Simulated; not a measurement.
# CsCl-type RaS

Computed with an electronic-structure code (plane waves, PAW, 600 eV cutoff): r²SCAN, scalar-relativistic, no spin polarisation, Γ-centred 6×6×6 mesh, 0.05 eV Gaussian smearing; PAW files: the program's generated set soft_2.

```
Ra S
1.0
     3.94063    0.00000    0.00000
     0.00000    3.94063    0.00000
     0.00000    0.00000    3.94063
Ra S
1 1
Direct
  0.00000 0.00000 0.00000
  0.50000 0.50000 0.50000
```

This is a trial structure: the heavier alkaline earths' oxides and chalcogenides take the rock-salt structure.

Cell and atoms are those of this level's equilibrium.

Elastic constants come from the stress of slightly strained cells with relaxed atoms, in GPa, Voigt order xx, yy, zz, yz, xz, xy in the Cartesian frame of the vectors above.

```
116  11  11   0   0   0
 11 116  11   0   0   0
 11  11 116   0   0   0
  0   0   0  14   0   0
  0   0   0   0  14   0
  0   0   0   0   0  14
```

Problem. Is the crystal mechanically stable, and what are its polycrystalline moduli?

Solution. Stable against homogeneous strain: the smallest eigenvalue of the tensor is 13.5 GPa. Hill averages: K = 46 GPa, G = 24 GPa, E = 62 GPa, ν = 0.28.

For a cubic crystal three numbers say it all: C11 = 116.1, C12 = 10.6, C44 = 13.5 GPa. K = (C11 + 2C12)/3 = 45.8 GPa. The two shear moduli are C44 and C′ = (C11 − C12)/2 = 52.7 GPa, so Zener's ratio C44/C′ is 0.26: the crystal is stiffest along ⟨100⟩ and softest along ⟨111⟩. The Cauchy pressure C12 − C44 is -2.9 GPa; pair forces would make it zero if every atom sat on a centre of inversion, as here.

The equation of state, an independent route, gives B0 = 46 GPa, against 46 GPa here.

It took roughly 100 core-seconds on a shared host.

 Scalar-relativistic only: spin–orbit splittings of the heavy atoms' levels are missing.
